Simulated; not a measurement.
**Computed energy over volume and axial ratio: Cu3Au (Cu3Au type)**

Cu3Au (Cu3Au type)

```cif
data_AuCu3
_chemical_formula_sum 'Cu3 Au1'
_space_group_name_H-M_alt 'Pm-3m'
_space_group_IT_number 221
_space_group_name_Hall '-P 4 2 3'
_cell_length_a 3.73477
_cell_length_b 3.73477
_cell_length_c 3.73477
_cell_angle_alpha 90.000
_cell_angle_beta 90.000
_cell_angle_gamma 90.000
loop_
_atom_site_label
_atom_site_type_symbol
_atom_site_symmetry_multiplicity
_atom_site_Wyckoff_symbol
_atom_site_fract_x
_atom_site_fract_y
_atom_site_fract_z
_atom_site_occupancy
Cu1 Cu 3 c 0.00000 0.50000 0.50000 1
Au1 Au 1 a 0.00000 0.00000 0.00000 1
```

Grid over V/V₀ and (c/a)/(c/a)₀, subscript 0 meaning the relaxed cell; the conventional c axis lies along z; no internal relaxation.

Level of theory: r2SCAN (plane waves to 500 eV, PAW, scalar-relativistic). k mesh 13×13×13 (Γ-centred), Fermi-Dirac smearing 0.05 eV. Energies are smeared free energies. Compression counts positive. With partly filled bands, the response to shear is sensitive to the k mesh, so small differences along c/a are uncertain. Cu3Au is run without spin polarisation. Cu3Au was relaxed with its symmetry unable to fall. Spin-orbit coupling is left out, though Au is heavy. ΔE is measured from the relaxed starting cell.

ΔE (eV/atom), with V/V₀ across and (c/a)/(c/a)₀ down:

```tsv
(c/a)/(c/a)₀ \ V/V₀	0.920	0.960	1.000	1.040	1.080
0.880	0.074	0.033	0.020	0.028	0.053
0.940	0.057	0.018	0.006	0.015	0.041
1.000	0.050	0.011	0.000	0.010	0.036
1.060	0.058	0.019	0.007	0.016	0.041
1.120	0.084	0.042	0.028	0.035	0.059
```

P (GPa), with V/V₀ across and (c/a)/(c/a)₀ down:

```csv
(c/a)/(c/a)₀ \ V/V₀,0.920,0.960,1.000,1.040,1.080
0.880,17.3,7.9,0.5,-5.2,-9.7
0.940,16.8,7.4,0.1,-5.6,-10.0
1.000,16.6,7.3,0.0,-5.7,-10.1
1.060,16.9,7.5,0.2,-5.5,-9.9
1.120,17.8,8.3,0.8,-4.9,-9.4
```

Key numbers:

- Lowest place on the grid: V/V₀ = 1.000, (c/a)/(c/a)₀ = 1.000 (0 meV/atom)
- Highest place on the grid: V/V₀ = 0.920, (c/a)/(c/a)₀ = 1.120 (84 meV/atom)

(A scan under strain: stresses follow from slopes of the energy per volume, elastic moduli from its curvatures.)
